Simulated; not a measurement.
SiO2 in space group P4_12_12 (No. 92; Si on 4a, O on 8b) at seven volumes, r²SCAN (plane waves, PAW), shape and atoms relaxed at each. One row is withheld.

```tsv
V (Å³/atom)	P (GPa)	gap on the k-mesh (eV)
13.013	1.74	6.54
13.442	1.05	6.47
13.871	0.49	6.41
14.299	0.00	6.35
14.728	-0.39	6.29
15.157	?	?
15.586	-1.07	6.18
```

### Question
Fit the shown pressures and predict the withheld one.

### Answer
P = (3/2)B₀(x^(7/2) − x^(5/2))[1 + (3/4)(B′ − 4)(x − 1)] with x = (V₀/V)^(2/3). Least squares on the six rows gives V₀ = 14.305 Å³/atom, B₀ = 14.9 GPa, B′ = 4.33. At V = 15.157, x = 0.9622 and P = -0.76 GPa. The run itself gave -0.77 GPa.

### Question
Do the same for the gap.

### Answer
A parabola in y = ln(V/V₀) gives E_g = 6.35 + (-2.0)y + (0)y² eV; at y = 0.0579 that is 6.23 eV. The run gave 6.23 eV.

The r²SCAN relaxation kept the symmetry of its start.

Potentials: the later of the program's two PAW sets.
